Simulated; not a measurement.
Ag:
```xyz
1
Lattice="2.7891 0.0000 0.0000 -1.3946 2.4155 0.0000 0.0000 0.0000 26.0000" Properties=species:S:1:pos:R:3 pbc="T T F"
Ag     0.0000     0.0000    13.0000
```
The layer is periodic in x and y and isolated along z.

Relaxed with PBE. Special points in fractions of this cell's reciprocal vectors: Γ (0.000, 0.000, 0.000); M (0.500, 0.000, 0.000); K (0.333, 0.333, 0.000).

Problem. List the band energies nearest the Fermi level at these points for PBE with spin–orbit coupling (plane waves, PAW).

Solution. In eV from the Fermi level; about four levels below and three above (degenerate sets whole), none deeper than 8.9 eV; … stands for higher levels left out; points with the same levels are listed once.

```tsv
k	below	above
Γ	-2.52 -2.52 -2.34 -2.34	1.25 1.25 4.60 4.60
M	-2.64 -2.64 -1.79 -1.79	2.30 2.30 …
K	-3.51 -3.51 -2.75 -2.75	…
```

Space group P6/mmm (flat triangular-type). The layer was typed in or built on a layer type; whether it exists free-standing was not checked. It is flat by the symmetry kept. The cell was relaxed with PBE under the symmetry of its start; whether a distortion lowers the energy is not shown. The run is not spin-polarised.

Potentials: the later of the program's two PAW sets.
